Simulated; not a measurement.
Ba4P2O in space group Cmce (No. 64; Ba on 8f, Ba on 8e, P on 8f, O on 4a) at seven volumes, the unnamed program at the r²SCAN level (PAW), shape and atoms relaxed at each. One row is withheld.

| V (Å³/atom) | P (GPa) | gap on the k-mesh (eV) |
|---|---|---|
| 29.033 | 4.85 | 1.13 |
| 29.990 | 2.98 | 1.18 |
| 30.947 | ? | ? |
| 31.904 | 0.00 | 1.28 |
| 32.861 | -1.17 | 1.32 |
| 33.818 | -2.17 | 1.36 |
| 34.775 | -3.02 | 1.40 |

Task: Fit the shown pressures and predict the withheld one.

Result: P = (3/2)B₀(x^(7/2) − x^(5/2))[1 + (3/4)(B′ − 4)(x − 1)] with x = (V₀/V)^(2/3). Least squares on the six rows gives V₀ = 31.905 Å³/atom, B₀ = 42.1 GPa, B′ = 4.24. At V = 30.947, x = 1.0205 and P = 1.37 GPa. The run itself gave 1.38 GPa.

Task: Do the same for the gap.

Result: A parabola in y = ln(V/V₀) gives E_g = 1.28 + (1.5)y + (-1)y² eV; at y = -0.0305 that is 1.23 eV. The run gave 1.23 eV.

The first step of the workflow began from a Materials Project structure, measured or hypothetical; the Crystallography Open Database copy checked does not list it. Whether it is the stable phase at ambient conditions was not checked. Symmetry was held in the r²SCAN relaxation; whether a distortion lowers the energy is not shown. Scalar-relativistic: spin–orbit coupling is off unless named, which matters more the heavier the elements.

Potentials: the later of the program's two PAW sets.
